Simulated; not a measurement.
# How settings move the G0W0 gap of RbNaF₂ (ordering on rocksalt)

RbNaF₂, ordered on the rocksalt lattice (R-3m) with 4 atoms a cell, relaxed with r2SCAN; one-shot G0W0 without spin-orbit coupling. Note: simulated data, non-magnetic, for a generated structure that need not be the stable one.

```cif
data_structure
_symmetry_space_group_name_H-M 'R-3m:H'
_symmetry_Int_Tables_number 166
_cell_length_a 3.5737
_cell_length_b 3.5737
_cell_length_c 18.2048
_cell_angle_alpha 90.000
_cell_angle_beta 90.000
_cell_angle_gamma 120.000
_cell_volume 201.35
loop_
_atom_site_label
_atom_site_type_symbol
_atom_site_symmetry_multiplicity
_atom_site_Wyckoff_symbol
_atom_site_fract_x
_atom_site_fract_y
_atom_site_fract_z
_atom_site_occupancy
Na1 Na 3 a 0.00000 0.00000 0.00000 1
Rb1 Rb 3 b 0.66667 0.33333 0.83333 1
F1 F 6 c 0.33333 0.66667 0.93214 1
```

Gaps are read over the mesh points alone. G0W0 here is at a finite number of bands, screening cutoff and k mesh, not at the basis limit.
```json
{"start": "PBE", "potentials": "PAW", "frequency model": "contour deformation", "mesh": "4×4×4", "empty bands": "109", "screening cutoff (eV)": "80", "Kohn-Sham gap (eV)": "5.85", "G0W0 gap (eV)": "9.19", "rough cost": "2.8 core-minutes"}
{"start": "PBE", "potentials": "PAW", "frequency model": "contour deformation", "mesh": "4×4×4", "empty bands": "252", "screening cutoff (eV)": "140", "Kohn-Sham gap (eV)": "5.85", "G0W0 gap (eV)": "9.25", "rough cost": "9 core-minutes"}
{"start": "PBE", "potentials": "PAW", "frequency model": "contour deformation", "mesh": "4×4×4", "empty bands": "463", "screening cutoff (eV)": "210", "Kohn-Sham gap (eV)": "5.85", "G0W0 gap (eV)": "9.37", "rough cost": "30 core-minutes"}
{"start": "HSE06", "potentials": "PAW", "frequency model": "contour deformation", "mesh": "4×4×4", "empty bands": "252", "screening cutoff (eV)": "140", "Kohn-Sham gap (eV)": "7.87", "G0W0 gap (eV)": "10.17", "rough cost": "17 core-minutes"}
{"start": "LDA", "potentials": "PAW", "frequency model": "contour deformation", "mesh": "4×4×4", "empty bands": "252", "screening cutoff (eV)": "140", "Kohn-Sham gap (eV)": "5.49", "G0W0 gap (eV)": "9.25", "rough cost": "9 core-minutes"}
{"start": "r2SCAN", "potentials": "PAW", "frequency model": "contour deformation", "mesh": "4×4×4", "empty bands": "252", "screening cutoff (eV)": "140", "Kohn-Sham gap (eV)": "6.59", "G0W0 gap (eV)": "9.62", "rough cost": "12 core-minutes"}
{"start": "PBE", "potentials": "PAW", "frequency model": "Godby-Needs pole", "mesh": "4×4×4", "empty bands": "252", "screening cutoff (eV)": "140", "Kohn-Sham gap (eV)": "5.85", "G0W0 gap (eV)": "9.26", "rough cost": "12 core-minutes"}
{"start": "PBE", "potentials": "PAW", "frequency model": "contour deformation", "mesh": "6×6×6", "empty bands": "109", "screening cutoff (eV)": "80", "Kohn-Sham gap (eV)": "5.85", "G0W0 gap (eV)": "9.18", "rough cost": "26 core-minutes"}
{"start": "PBE", "potentials": "norm-conserving", "frequency model": "contour deformation", "mesh": "4×4×4", "empty bands": "252", "screening cutoff (eV)": "140", "Kohn-Sham gap (eV)": "5.84", "G0W0 gap (eV)": "9.24", "rough cost": "40 core-minutes"}
```

G0W0 moves the gap on the mesh from 5.85 eV (PBE) to 9.37 eV (direct at Γ). Renormalisation factors Z lie between 0.78 and 0.89.

Raising bands and cutoff together moves the gap by +0.06 eV (80 to 140 eV), then +0.12 eV (140 to 210 eV); the last step is still large, so the basis limit isn't reached. Starting from HSE06 (7.87 eV against PBE's 5.85 eV) gives 10.17 eV, +0.92 eV from G0W0@PBE at the same screening cutoff. Starting from LDA (5.49 eV against PBE's 5.85 eV) gives 9.25 eV, 0.00 eV from G0W0@PBE at the same screening cutoff. Starting from r2SCAN (6.59 eV against PBE's 5.85 eV) gives 9.62 eV, +0.37 eV from G0W0@PBE at the same screening cutoff. The Godby-Needs plasmon pole differs from contour deformation by +0.01 eV. A 6×6×6 mesh in place of 4×4×4 changes the opening over PBE by 0.00 eV (the gap on the mesh by -0.01 eV). Norm-conserving potentials (wave cutoff 1320 eV against 420 eV) shift the quasiparticle gap by -0.01 eV and the PBE gap by -0.01 eV. r2SCAN runs take a wave cutoff of 500 eV.

Hardware for the timed runs behind this: 2 threads of Arm Neoverse N1. The hosts were shared, and the program was a development build.
